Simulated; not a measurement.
Input and command of a plane-wave DFT calculation:

```yaml
crystal:
  lattice:
    - [5.8353332658, -1.663432089, 0.0557775265]
    - [5.8353332658, 1.663432089, 0.0557775265]
    - [-1.527961513, 0.0, 7.3815612317]
  atoms:
    - { symbol: Mg, position: [0.9758215242, 0.9758215242, 0.0001173249] }
    - { symbol: Mg, position: [0.6634618116, 0.6634618116, 0.3652857319] }
    - { symbol: Mg, position: [0.3391193718, 0.3391193718, 0.6485920864] }
    - { symbol: Mg, position: [0.7239947575, 0.7239947575, 0.9533328325] }
    - { symbol: Cu, position: [0.3959900449, 0.3959900449, 0.2700598066] }
    - { symbol: Cu, position: [0.06827949, 0.06827949, 0.5959462178] }
basis:
  ecutwfc: 420
kpoints:
  mp_grid: { grid: [12, 12, 6] }
hamiltonian:
  xc: pbe
scf:
  occupations: { method: gaussian, width: 0.1 }
output:
  forces: true
  stress: true
  eigenvalues: true
```

```bash
dft run input.yaml --threads 1 --pin off --max-ram 1331MiB --backend cpu --events-out ev --progress --plain --runs-dir out
```

Processor: Arm Neoverse N1, 1 thread, on a host shared with other jobs.

Q: How long does it run, and how much memory does it take?

A: About 3.3 min on 1 thread of Arm Neoverse N1, on a shared host, peak memory 1.2 GiB. It solves 47 bands at 242 k points (the mesh reduced by the symmetry that the task leaves, which can be less than the crystal's) with about 2823 plane waves, in 7 SCF iterations.
